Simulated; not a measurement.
**From a trial cell to the properties of Ac2S (antifluorite structure)**

Computed with an electronic-structure code (plane waves, PAW, 600 eV cutoff): PBEsol, scalar-relativistic, no spin polarisation, 8×8×8 k-mesh, Gaussian smearing of 0.05 eV. The datasets are the program's generated set soft_2.

This is a trial structure made by placing the elements on a prototype's sites, so it needn't be the stable form.

Starting cell:

```
Ac S
1.0
     0.00000    3.62774    3.62774
     3.62774    0.00000    3.62774
     3.62774    3.62774    0.00000
Ac S
2 1
Direct
  0.25000 0.25000 0.25000
  0.75000 0.75000 0.75000
  0.00000 0.00000 0.00000
```

The runs in order:

```csv
run,level,k-mesh,kind,V (Å³/atom),P (GPa),E − E(final) (meV/atom),gap on the mesh (eV)
1,PBEsol,8×8×8,fixed cell,31.83,-0.5,0.5,metal
2,PBEsol,8×8×8,fixed cell,31.53,0.0,0.0,metal
```

The cell is relaxed to zero pressure at this level.

The final structure (symmetry read at 0.01 Å). Symmetry: Fm-3m, No. 225, cubic system. The conventional cell has a = 7.232 Å, b = 7.232 Å, c = 7.232 Å, α = 90.00°, β = 90.00°, γ = 90.00°. Ac (site symmetry -43m) is surrounded by 4 S at 3.13 Å. S (site symmetry m-3m) is surrounded by 8 Ac at 3.13 Å. (Neighbours are counted to 15 % beyond the shortest distance.)

- At the final geometry the gap, band path included, is zero (metallic).
- The equation of state gives B0 = 51 GPa.
- Against the elements' standard states, run alike and uncorrected, the formation energy is -0.86 eV/atom.
- The runs in the table took roughly 0.6 core-minutes.

**Why it comes out so.**

A formal count (Ac³⁺, S²⁻) leaves 4 electrons a formula unit beyond the anions' closed shells. They go into the bands above the anion p states, which fits the metal found.

For elements this heavy, spin–orbit coupling would shift levels and gaps; it isn't included here.
